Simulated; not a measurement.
AlPt3C (anti-perovskite, Pm-3m), a = b = c = 4.133 Å, α = β = γ = 90.00°.

Relaxed with PBEsol.

### Question
Which orbitals make up the states near the Fermi level in DFT-PBEsol with PAW potentials?

### Answer
Within 0.5 eV of the Fermi level: Pt 5d 55 %, C 2p 16 %, Al 3p 10 %, Al 3s 9 %, Pt 6s 6 %. Projections are on Löwdin-orthogonalised atomic valence shells; empty p or d shells of many metals are not among them.

### Question
Tabulate the density of states.

### Answer
States/eV per cell of 5 atoms, in 0.25 eV bins, energy from the Fermi level.

| E (eV) | total | Pt 5d | Al 3p | C 2p |
|---|---|---|---|---|
| -7.85 | 1.49 | 0.62 | 0.08 | 0.49 |
| -7.60 | 2.52 | 1.19 | 0.14 | 0.62 |
| -7.35 | 3.86 | 1.96 | 0.12 | 0.63 |
| -7.10 | 4.00 | 2.07 | 0.07 | 0.82 |
| -6.85 | 2.78 | 1.60 | 0.07 | 0.78 |
| -6.60 | 2.14 | 1.39 | 0.04 | 0.59 |
| -6.35 | 2.80 | 1.98 | 0.14 | 0.51 |
| -6.10 | 1.58 | 1.05 | 0.24 | 0.09 |
| -5.85 | 3.52 | 2.44 | 0.55 | 0.13 |
| -5.60 | 4.80 | 3.54 | 0.69 | 0.16 |
| -5.35 | 7.35 | 5.59 | 1.02 | 0.28 |
| -5.10 | 6.74 | 5.20 | 0.80 | 0.47 |
| -4.85 | 5.03 | 3.94 | 0.44 | 0.43 |
| -4.60 | 4.45 | 3.72 | 0.33 | 0.22 |
| -4.35 | 5.53 | 5.00 | 0.29 | 0.07 |
| -4.10 | 2.95 | 2.72 | 0.10 | 0.04 |
| -3.85 | 6.24 | 5.70 | 0.22 | 0.11 |
| -3.60 | 5.75 | 5.01 | 0.28 | 0.17 |
| -3.35 | 6.09 | 5.02 | 0.35 | 0.24 |
| -3.10 | 5.97 | 5.36 | 0.28 | 0.08 |
| -2.85 | 5.68 | 5.38 | 0.08 | 0.08 |
| -2.60 | 6.75 | 6.31 | 0.06 | 0.14 |
| -2.35 | 5.77 | 5.34 | 0.10 | 0.06 |
| -2.10 | 2.47 | 2.19 | 0.08 | 0.02 |
| -1.85 | 1.93 | 1.75 | 0.03 | 0.02 |
| -1.60 | 2.23 | 2.16 | 0.02 | 0.02 |
| -1.35 | 2.85 | 2.79 | 0.01 | 0.02 |
| -1.10 | 1.70 | 1.67 | 0.01 | 0.01 |
| -0.85 | 1.10 | 0.85 | 0.13 | 0.07 |
| -0.60 | 5.90 | 4.09 | 0.55 | 0.76 |
| -0.35 | 2.95 | 1.93 | 0.30 | 0.44 |
| -0.10 | 2.31 | 1.27 | 0.24 | 0.39 |
| 0.15 | 2.32 | 1.14 | 0.21 | 0.45 |
| 0.40 | 2.50 | 0.97 | 0.22 | 0.47 |
| 0.65 | 4.73 | 1.73 | 0.28 | 1.03 |
| 0.90 | 2.06 | 0.67 | 0.12 | 0.29 |
| 1.15 | 0.92 | 0.30 | 0.14 | 0.11 |
| 1.40 | 0.79 | 0.19 | 0.30 | 0.08 |
| 1.65 | 1.00 | 0.21 | 0.44 | 0.10 |
| 1.90 | 1.17 | 0.22 | 0.56 | 0.12 |
| 2.15 | 1.65 | 0.30 | 0.81 | 0.18 |
| 2.40 | 2.12 | 0.38 | 0.95 | 0.21 |
| 2.65 | 2.30 | 0.40 | 0.84 | 0.22 |
| 2.90 | 2.05 | 0.36 | 0.79 | 0.20 |
| 3.15 | 2.52 | 0.47 | 0.83 | 0.23 |
| 3.40 | 3.18 | 0.63 | 0.89 | 0.25 |
| 3.65 | 1.69 | 0.31 | 0.51 | 0.15 |
| 3.90 | 2.11 | 0.37 | 0.54 | 0.26 |
| 4.15 | 2.22 | 0.34 | 0.49 | 0.21 |
| 4.40 | 2.05 | 0.31 | 0.48 | 0.23 |
| 4.65 | 1.98 | 0.28 | 0.42 | 0.24 |

The start of the workflow was typed in or built on a structure type; neither database checked (COD, Materials Project) lists it. Whether it is the stable phase at ambient conditions was not checked. Symmetry was held in the PBEsol relaxation. At this level the phase is dynamically unstable (imaginary phonons). The run is not spin-polarised. Its formation energy is positive at this level, so the cell may be metastable or incomplete. Scalar-relativistic: spin–orbit coupling is off unless named, which matters more the heavier the elements.

Potentials: the earlier of the program's two PAW sets. The files were generated under PBE; for other functionals the program regenerates the frozen cores, and for LDA and PBEsol the local potential too.
